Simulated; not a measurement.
**NiPt₅: rattling a relaxed structure**

The structure comes from a generated guess, relaxed at this level; another structure or a mixture of phases may lie lower.

Method: DFT PBE, scalar-relativistic, plane waves, PAW. Cutoff 420 eV; k points 18×18×4 on the computed 6-atom cell (Γ-centred); Gaussian smearing, width 0.10 eV; collinear spin from starting moments 0.9 0.2 0.2 0.0 0.0 0.0 μB.

The cell below (6 atoms, space group P-3m1 (No. 164)) is relaxed within its symmetry.

```cif
data_structure
_symmetry_space_group_name_H-M 'P 1'
_symmetry_Int_Tables_number 1
_cell_length_a 2.7722
_cell_length_b 2.7722
_cell_length_c 13.5153
_cell_angle_alpha 90.000
_cell_angle_beta 90.000
_cell_angle_gamma 120.000
_cell_volume 89.95
loop_
_atom_site_label
_atom_site_type_symbol
_atom_site_fract_x
_atom_site_fract_y
_atom_site_fract_z
_atom_site_occupancy
Ni1 Ni 0.00000 0.00000 0.00000 1
Pt1 Pt 0.33333 0.66667 0.84814 1
Pt2 Pt 0.66667 0.33333 0.15186 1
Pt3 Pt 0.66667 0.33333 0.67337 1
Pt4 Pt 0.00000 0.00000 0.50000 1
Pt5 Pt 0.33333 0.66667 0.32663 1
```

For the test a repeat of it with 12 atoms (edges 2.77, 4.80, 13.52 Å) was strained at random (σ = 1.5 % a component), the atoms were moved at random (σ = 0.15 Å), and all was relaxed again on a coarse 8×4×2 mesh (in the run’s order of axes) with 0.20 eV smearing, with no symmetry imposed.

These runs have no spin–orbit coupling, which can matter for Pt. The magnetic state reached may not be the lowest.

Q: Is the structure stable against such a distortion?

A: It returns, within 1 meV/atom of the unmoved cell on that mesh and with the same symmetry when read at 0.1 Å (C2/m at 0.01 Å, so small strains and shifts remain). So it is stable against the distortions that fit this cell and that this random move excites. Modes that don't fit the cell aren't tested.

Wall time of the runs, where recorded: PBE single point (12 atoms), 50 s; PBE cell relaxation (2 runs, 6 to 12 atoms), 3.5 to 7.1 min each. They ran on 4 threads of Intel Xeon Platinum 8259CL (Skylake/Cascade Lake). Launch command: `dft run input.yaml --threads 4 --pin off --max-ram 8192MiB --backend cpu --events-out ev --progress --plain --runs-dir out`. Each time covers all that its run computed. The hosts were shared, so the times are rough. The program was a development build.
